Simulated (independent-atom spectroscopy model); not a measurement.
Simulated: angle-resolved photoelectron peak ratio of a uniform film on a substrate, with effective attenuation lengths from TPP-2M inelastic mean free paths (nominal band gaps) corrected for elastic scattering by the single-scattering albedo, Dirac-Hartree-Slater cross sections, magic-angle geometry in the dipole approximation. Angles are from the surface normal. Film BN (1.99 g/cm³) on SrTiO₃ (5.12 g/cm³), photon energy 1486.7 eV, peaks N 1s (film) and O 1s (substrate).

Attenuation lengths: 2.87 nm for the film peak in the film, 2.58 nm for the substrate peak in the film and 1.58 nm in the substrate.

Question: The model is R = R∞·[1 − exp(−d/(L_f cos θ))]/exp(−d/(L_s cos θ)), with L_f and L_s the lengths of the film and substrate peaks in the film, and R∞ = 1.071 the ratio of the two bulk signals. How thick is the film?

```csv
emission angle (°),film/substrate ratio
0,0.250
10,0.255
20,0.268
30,0.295
40,0.340
45,0.373
50,0.418
55,0.481
```

Answer: d = 0.59 nm. At normal emission 1 − exp(−d/L_f) = 0.186 and exp(−d/L_s) = 0.795, which gives R ≈ 0.250.
